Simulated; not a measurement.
# Pb₂TeS (R-3m): the band gap by level of theory

All numbers come from an electronic-structure code. No magnetic order and no zero-point or thermal motion.

Structure: Pb₂TeS (R-3m) from a database structure, at its r2SCAN+rVV10 minimum. Space group R-3m (No. 166), trigonal; conventional cell a = 4.396 Å, c = 21.464 Å, 29.94 Å³ an atom. Around Te lie 6 Pb at 3.22 Å; around Pb lie 3 S at 3.00 Å and 3 Te at 3.22 Å; around S lie 6 Pb at 3.00 Å.

```cif
data_structure
_symmetry_space_group_name_H-M 'P 1'
_symmetry_Int_Tables_number 1
_cell_length_a 7.5917
_cell_length_b 7.5917
_cell_length_c 7.5917
_cell_angle_alpha 33.662
_cell_angle_beta 33.662
_cell_angle_gamma 33.662
_cell_volume 119.76
loop_
_atom_site_label
_atom_site_type_symbol
_atom_site_fract_x
_atom_site_fract_y
_atom_site_fract_z
_atom_site_occupancy
Te1 Te 0.50000 0.50000 0.50000 1
Pb1 Pb 0.74137 0.74137 0.74137 1
Pb2 Pb 0.25863 0.25863 0.25863 1
S1 S 0.00000 0.00000 0.00000 1
```

Relaxed lattice by functional, symmetry kept:
```csv
functional,k mesh,a (Å),c (Å),volume (Å³/atom)
PBE-D3(BJ),6×6×6,4.383,21.442,29.73
r2SCAN+rVV10,6×6×6,4.396,21.464,29.94
```

Band edges at fixed r2SCAN+rVV10 geometry:
```
  level  k mesh             gap (eV)      kind  edges  least direct gap (eV)       rough cost
    LDA   8×8×8                 0.46  indirect  Γ → F                   0.48   7 core-seconds
    PBE   8×8×8                 0.56  indirect  Γ → F                   0.58   9 core-seconds
PBE+SOC   8×8×8  none (overlap 0.02)         –      –                      –  60 core-seconds
 r2SCAN   8×8×8                 0.83  indirect  Γ → F                   0.85  17 core-seconds
```
PBE, PBE+SOC: smearing of 0.02 eV; the others have fixed occupations.
Wave cutoffs: 420 eV, 500 eV (r2SCAN).
Costs come from shared machines and give only the order; PBE's includes the band path. The runs had 2 threads of Intel(R) Xeon(R) 6975P-C (Granite Rapids) (shared host).

The r2SCAN gap is indirect, 0.83 eV (Γ to F), below the direct gap of 0.85 eV at F. Least and direct gap differ so little that the kind isn't settled. Spin-orbit coupling changes the PBE gap by -0.58 eV, and no gap is left.

Spin-orbit coupling changes the least gap by -0.58 eV, while at T the distance between the top filled and the lowest empty level goes from 3.12 to 1.99 eV: it reshapes the band edges, and can invert them, so it can't be left out. Direct and least gap lie within 0.04 eV at some levels, so the kind of gap isn't settled.

Only the levels marked +SOC include spin-orbit coupling.

Gaps or overlaps of about a tenth of an eV are at the limit of these meshes: between the points read a gap can be smaller or closed.
